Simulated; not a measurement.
In₂Pt:
```xyz
3
Lattice="0.0000 3.1573 3.1573 3.1573 0.0000 3.1573 3.1573 3.1573 0.0000" Properties=species:S:1:pos:R:3 pbc="T T T"
In     1.5786     1.5786     1.5786
In     4.7359     4.7359     4.7359
Pt     0.0000     0.0000     0.0000
```

Relaxed with LDA.

**Question.** Decompose the optical modes at the zone centre into irreducible representations, and say which are infrared and Raman allowed.

**Answer.** Point group m-3m: Γ_opt = T1u + T2g. Infrared: T1u. Raman: T2g.

**Question.** Assign frequencies (DFPT, LDA (plane waves, PAW)).

**Answer.** T2g 141, T1u 145 cm⁻¹.

Space group Fm-3m (fluorite or antifluorite type). The first step of the workflow began from a Materials Project structure, measured or hypothetical; the Crystallography Open Database files this formula in space group No. 225, but the cells were not matched. Its standing as an ambient phase is unchecked. Symmetry was held in the LDA relaxation; of distortions, only those at the zone centre were tested. The run is not spin-polarised. As this level gives no gap, phonon frequencies hold no LO–TO term and depend on the k-mesh and smearing (Fermi–Dirac, 0.1 eV here). Scalar-relativistic: spin–orbit coupling is off unless named, which matters more the heavier the elements.

Potentials: the later of the program's two PAW sets.
